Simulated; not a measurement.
# BPd2: other elements on the same sites

Theory: DFT r2SCAN, scalar-relativistic, plane waves, PAW. Settings: 500 eV cutoff, 8×8×12 k-mesh, Gaussian smearing of 0.10 eV, no spin polarisation.

Starting point, cell and atoms relaxed:

```cif
data_structure
_symmetry_space_group_name_H-M 'P 1'
_symmetry_Int_Tables_number 1
_cell_length_a 4.7072
_cell_length_b 5.1383
_cell_length_c 3.1471
_cell_angle_alpha 90.000
_cell_angle_beta 90.000
_cell_angle_gamma 90.000
_cell_volume 76.12
loop_
_atom_site_label
_atom_site_type_symbol
_atom_site_fract_x
_atom_site_fract_y
_atom_site_fract_z
_atom_site_occupancy
B1 B 0.00000 0.00000 0.00000 1
B2 B 0.50000 0.50000 0.50000 1
Pd1 Pd 0.25504 0.34373 0.00000 1
Pd2 Pd 0.74496 0.65627 0.00000 1
Pd3 Pd 0.75504 0.15627 0.50000 1
Pd4 Pd 0.24496 0.84373 0.50000 1
```

Each substitution replaces an element on all its sites; cell and atoms are then relaxed within the symmetry of the start. The crystals needn't be the stable forms of their compositions. Mesh and smearing follow each crystal's size and gap, and all runs are without spin polarisation.

Give the relaxed structure after B→In.

```cif
data_structure
_symmetry_space_group_name_H-M 'P 1'
_symmetry_Int_Tables_number 1
_cell_length_a 7.4407
_cell_length_b 4.6663
_cell_length_c 3.0185
_cell_angle_alpha 90.000
_cell_angle_beta 90.000
_cell_angle_gamma 90.000
_cell_volume 104.80
loop_
_atom_site_label
_atom_site_type_symbol
_atom_site_fract_x
_atom_site_fract_y
_atom_site_fract_z
_atom_site_occupancy
In1 In 0.00000 0.00000 0.00000 1
In2 In 0.50000 0.50000 0.50000 1
Pd1 Pd 0.19479 0.50000 0.00000 1
Pd2 Pd 0.80521 0.50000 0.00000 1
Pd3 Pd 0.69479 0.00000 0.50000 1
Pd4 Pd 0.30521 0.00000 0.50000 1
```
It takes space group Immm (No. 71, orthorhombic). The conventional cell has a = 3.019 Å, b = 4.666 Å, c = 7.441 Å, α = 90.00°, β = 90.00°, γ = 90.00°. In (site symmetry mmm) has 8 Pd at 2.73 to 2.75 Å and 2 In at 3.02 Å as nearest neighbours. Around Pd (site symmetry mm2) lie 4 In at 2.73 to 2.75 Å and 7 Pd at 2.90 to 3.02 Å.

Timing: of two of the runs behind this (r2SCAN cell relaxation; inputs of 6 atoms), the shorter took 8 min of wall time and the longer 8.3 min, on one thread of Arm Neoverse V1 or Arm Neoverse V2. Launch command: `dft run input.yaml --threads 1 --pin off --max-ram 2560MiB --backend cpu --events-out ev --progress --plain --runs-dir out`. The hosts were shared, and the program was a development build.
